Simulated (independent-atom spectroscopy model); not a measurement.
X-ray reflectivity of Sc / BN / In / Cu / Al₂O₃

Calculated: specular X-ray reflectivity by Parratt recursion with Névot-Croce roughness and Henke factors; no beam divergence or background; θ is the grazing angle of incidence, not 2θ. Photon energy 8047.8 eV; layers from the top.

| layer | density (g/cm³) | thickness (nm) | roughness of its top (nm) |
| --- | --- | --- | --- |
| Sc | 2.59 | 55 | 0.94 |
| BN | 1.88 | 1.67 | 0.38 |
| In | 6.29 | 10.1 | 0.56 |
| Cu | 7.96 | 19.8 | 0.62 |
| Al₂O₃ | 3.95 | substrate | 0.71 |

(θ (°), log₁₀ R): (0.060, -0.02), (0.070, -0.02), (0.080, -0.02), (0.090, -0.03), (0.100, -0.03), (0.110, -0.04), (0.120, -0.04), (0.130, -0.05), (0.140, -0.05), (0.150, -0.06), (0.160, -0.07), (0.170, -0.07), (0.180, -0.09), (0.190, -0.10), (0.200, -0.12), (0.210, -0.15), (0.220, -0.22), (0.230, -0.40), (0.240, -0.64), (0.250, -0.53), (0.260, -1.02), (0.270, -1.40), (0.280, -0.61), (0.290, -0.60), (0.300, -0.98), (0.310, -1.30), (0.320, -0.73), (0.330, -0.59), (0.340, -0.72), (0.350, -1.11), (0.360, -1.13), (0.370, -0.90), (0.380, -1.11), (0.390, -2.71), (0.400, -1.55), (0.410, -1.45), (0.420, -2.00), (0.430, -1.78), (0.440, -1.55), (0.450, -1.75)

The reflectivity stays below one half from 0.23° on. Away from its ends the grid shows 6 minima deeper than 0.02 in log₁₀ R, and log₁₀ R is -1.8 at 0.45°.
